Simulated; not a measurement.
MgSe:
```cif
data_Mg4Se4
_chemical_formula_sum 'Se4 Mg4'
_space_group_name_H-M_alt 'F-43m'
_space_group_IT_number 216
_space_group_name_Hall 'F -4 2 3'
_cell_length_a 5.94691
_cell_length_b 5.94691
_cell_length_c 5.94691
_cell_angle_alpha 90.000
_cell_angle_beta 90.000
_cell_angle_gamma 90.000
loop_
_atom_site_label
_atom_site_type_symbol
_atom_site_symmetry_multiplicity
_atom_site_Wyckoff_symbol
_atom_site_fract_x
_atom_site_fract_y
_atom_site_fract_z
_atom_site_occupancy
Se1 Se 4 c 0.25000 0.25000 0.25000 1
Mg1 Mg 4 a 0.00000 0.00000 0.00000 1
```
(The calculation used a cell of 2 atoms; values per cell refer to that cell.)

Relaxed with r²SCAN. Independent-particle spectrum: no excitons, no local fields, no scissors shift; 0.1 eV broadening; ε₁ of the summed bands alone.

Q: Tabulate the dielectric function from DFT-r²SCAN with PAW potentials.

A: 

```csv
E (eV),ε₁ xx,ε₂ xx
0.0,4.43,0.00
0.5,4.46,0.00
1.0,4.52,0.00
1.5,4.63,0.00
2.0,4.80,0.00
2.5,5.06,0.00
3.0,5.49,0.00
3.5,6.26,0.43
4.0,6.61,0.86
4.5,7.39,1.21
5.0,9.69,2.15
5.5,9.04,7.81
6.0,4.83,11.08
6.5,0.35,6.10
7.0,4.34,5.41
7.5,1.63,7.70
8.0,-0.05,7.30
8.5,-2.99,6.06
9.0,-2.54,3.36
9.5,-1.71,3.28
10.0,-2.09,2.44
10.5,-1.81,1.74
11.0,-1.50,1.50
11.5,-1.20,1.16
12.0,-1.12,1.01
```

Q: From ε at 5.3 eV (xx: 10.98 + 6.05i), find n, k, the normal reflectivity and the absorption coefficient.

A: n = 3.43, k = 0.882, R = 33 %, α = 2kE/ħc = 470000 cm⁻¹.

With all bands, ε∞ without local fields is 4.48. DFPT, with local fields, gives 4.24.

The cell is a constructed one: a structure type filled with these elements; the Crystallography Open Database copy checked does not list it. COD files the formula under space group No. 225, so this cell is another polymorph or a model. Its standing as an ambient phase is unchecked. Symmetry was held in the r²SCAN relaxation; phonons on a q-mesh show no instability. Spin–orbit coupling is left out wherever it is not named.

Potentials: the later of the program's two PAW sets.
